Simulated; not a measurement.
A generator proposed this cell of LiCl.

```yaml
crystal:
  lattice:
    - [3.72940, 0.00000, 0.00000]
    - [-0.70912, 3.66136, 0.00000]
    - [-0.42787, -0.51869, 3.81461]
  atoms:
    - { symbol: Li, position: [0.96049, 0.03951, 0.50000] }
    - { symbol: Li, position: [0.46338, 0.63518, 0.91569] }
    - { symbol: Cl, position: [0.03951, 0.96049, 0.00000] }
    - { symbol: Cl, position: [0.63518, 0.46338, 0.41569] }
```

These are results of an electronic-structure code, DFT PBE, scalar-relativistic, plane waves, PAW, not measurements. Cutoff 420 eV; k points 6×6×4 on the computed 4-atom cell (Γ-centred); Gaussian smearing, width 0.10 eV; no spin polarisation.

Energies over the elements count from the elements' standard structures at the same level (Cl₂ as a molecule), with no fitted energy shifts.

Problem. What does a single point on this coarse mesh give?

Solution. The pressure is 29.1 GPa (the mean over three directions, positive in compression), the largest force is 1.21 eV/Å, and the energy is −1.26 eV/atom against the elements. The shortest distance is 1.99 Å.

Problem. How much does it gain on relaxing, and where does it end?

Solution. Relaxing gains about 0.59 eV/atom in 19 ionic steps and ends at −1.852 eV/atom on the finer mesh. The symmetry goes from P1 (No. 1) to Fm-3m (No. 225), and the primitive cell from 4 to 2 atoms. The end has the rock salt type. The volume per atom grows by 31.2 %, from 13.0 to 17.1 Å³. The shortest distance goes from 1.99 Å (Li–Cl) to 2.58 Å (Li–Cl). Conventional cell: a = 5.150 Å. Li is surrounded by 6 Cl at 2.58 Å; around Cl lie 6 Li at 2.58 Å.

The last run used an 8×8×8 mesh for its 2-atom cell and Gaussian smearing of 0.02 eV. The relaxation can't lower the symmetry of the start. A later test with randomly moved atoms came back to the same energy, though modes that don't fit the test's cell weren't probed. Another cell of LiCl relaxed alike, in P3m1, lies 23 meV/atom lower, so this cell isn't the stable form at this level.

Wall-clock times, where recorded: PBE single point (4 atoms), 5.7 s; PBE cell relaxation (3 runs, 2 to 10 atoms), 1.7 s to 2.2 min each. They ran on one thread of Arm Neoverse V1. Launch command: `dft run input.yaml --threads 1 --pin off --max-ram 2560MiB --backend cpu --events-out ev --progress --plain --runs-dir out`. The times give a sense of scale, and aren't a controlled comparison. The hosts were shared, so the times are rough. The program was a development build.
